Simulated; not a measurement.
### Question
SrZrO3 (cubic perovskite, space group No. 221) is relaxed with PBEsol (plane waves, PAW). What lattice parameters of the conventional cell result?

### Answer
a = 4.315 Å.

### Question
Is it a metal or does it have a gap at this level?

### Answer
No gap at this level.

Space group Pm-3m (cubic perovskite). The workflow started from an entry of the Crystallography Open Database (COD), which files this formula under 3 space groups. Whether it is the stable phase at ambient conditions was not checked. Symmetry was held in the PBEsol relaxation. At this level the phase is mechanically unstable. No spin polarisation was allowed. The volume lies over 15 % above that of the usual cell of this phase: another minimum, or an error of the functional. Scalar-relativistic: spin–orbit coupling is off unless named, which matters more the heavier the elements.

Potentials: the later of the program's two PAW sets.
